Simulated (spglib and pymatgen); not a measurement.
An unreduced description of a crystal follows.

```cif
data_C2As2V4
_chemical_formula_sum 'As2 C2 V4'
_space_group_name_H-M_alt 'P 1'
_space_group_IT_number 1
_cell_length_a 3.11431
_cell_length_b 5.39415
_cell_length_c 11.67464
_cell_angle_alpha 76.643
_cell_angle_beta 105.471
_cell_angle_gamma 150.000
loop_
_space_group_symop_operation_xyz
  'x, y, z'
loop_
_atom_site_label
_atom_site_type_symbol
_atom_site_fract_x
_atom_site_fract_y
_atom_site_fract_z
_atom_site_occupancy
As1 As 0.05452 0.40887 0.27496 1
As2 As 0.55452 0.07553 0.77496 1
C1 C 0.30452 0.74220 0.52496 1
C2 C 0.80452 0.74220 0.02496 1
V1 V 0.89643 0.07553 0.11687 1
V2 V 0.21261 0.07553 0.43305 1
V3 V 0.71261 0.40887 0.93305 1
V4 V 0.39643 0.40887 0.61687 1
```

Task: Determine the space group and list the independent atoms.

Result: Hexagonal, point group 6/mmm, Pearson symbol hP8; the primitive cell holds 8 atoms. Sites, in one of the equivalent choices of origin:

Space group P6₃/mmc (No. 194); a = 3.114 Å, b = 3.114 Å, c = 11.252 Å, α = 90.00°, β = 90.00°, γ = 120.00°

```tsv
atom	site	symmetry	x	y	z
V	4f	3m.	0.3333	0.6667	0.0919
As	2d	-6m2	0.6667	0.3333	0.2500
C	2a	-3m.	0.0000	0.0000	0.0000
```

Structure: Materials Project mp-10046, relaxed with DFT. By spglib and pymatgen, symprec 0.01 Å.
